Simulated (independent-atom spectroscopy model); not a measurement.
Model calculation of the refractive index n = 1 − δ + i β from Henke atomic scattering factors, independent atoms; the tables cover 30 eV to 30 keV.

The intended calculation: Er₂Ga₃Co, density 8.935 g/cm³, photon energy 17479.3 eV.

Question: The run returned δ = 5.175e-03 and β = 3.238e-04. What was wrong with the input?

Answer: The density was typed in kg/m³, 1000 times too large, and δ and β scale with it. The sound input gives δ = 5.175e-06 and β = 3.238e-07. The typed input was:

```yaml
formula: Er2Ga3Co
density: 8935   # g/cm3
photon_energy: 17479.3   # eV
```
